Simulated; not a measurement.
A generator proposed this cell of As3Se.

Only a and b repeat, and vacuum parts the sheet from its images along c.

```
As Se
1.0
     3.82837    0.00000    0.00000
    -1.91419    3.31547    0.00000
     0.00000    0.00000   20.00000
As Se
3 1
Direct
  0.33333 0.66667 0.41926
  0.33333 0.66667 0.58126
  0.00000 0.00000 0.64491
  0.00000 0.00000 0.35509
```

The calculation used DFT PBE+D3(BJ), scalar-relativistic, plane waves, PAW. Settings: cutoff 420 eV, Γ-centred mesh 6×6×1 on the computed 4-atom cell, Gaussian smearing of 0.10 eV; no spin polarisation.

The zero of energy is the elements' standard structures at the same level; no fitted shifts are applied.

Task: How far from equilibrium is it?

Result: The largest force is 0.28 eV/Å, and the energy is +0.36 eV/atom against the elements. The shortest distance is 2.55 Å.

Task: How much does it gain on relaxing, and where does it end?

Result: Relaxing gains under 0.1 eV/atom (the start's value is from the coarse mesh, so the gain is rough) in 20 ionic steps and ends at +0.30 eV/atom on the finer mesh. The symmetry stays p3m1 (No. 69). The area per atom shrinks by 16.1 %, from 3.2 to 2.7 Å². The shortest distance goes from 2.55 Å (As–As) to 2.47 Å (As–As). In-plane cell: a = 3.506 Å, b = 3.506 Å, γ = 120.0°, thickness 6.23 Å between the outermost nuclei. As at height 1.60 Å has 3 Se at 2.58 Å; As at height 4.81 Å has 3 As at 2.47 Å; As at height 6.23 Å has 3 As at 2.47 Å.

The last run used an 18×18×1 mesh for its 4-atom cell and Gaussian smearing of 0.10 eV. An odd number of electrons in the primitive cell allows no gap without spin; a larger cell or a magnetic state could open one. The cell is a metal run without spin; a magnetic state may lie lower. The relaxation can't lower the symmetry of the start. Symmetry constrained the relaxation, so the result can be a saddle point.

Wall-clock times with 4 atoms in the input, where recorded: PBE+D3(BJ) single point, 21 s; PBE+D3(BJ) cell relaxation (3 runs), 2.3 to 11 min each. They ran on one thread of Intel Xeon at 2.5 GHz (Skylake/Cascade Lake). Launch command: `dft run input.yaml --threads 1 --pin off --max-ram 2560MiB --backend cpu --events-out ev --progress --plain --runs-dir out`. This isn't a like-for-like benchmark. The hosts were shared with other jobs. The program was a development build.
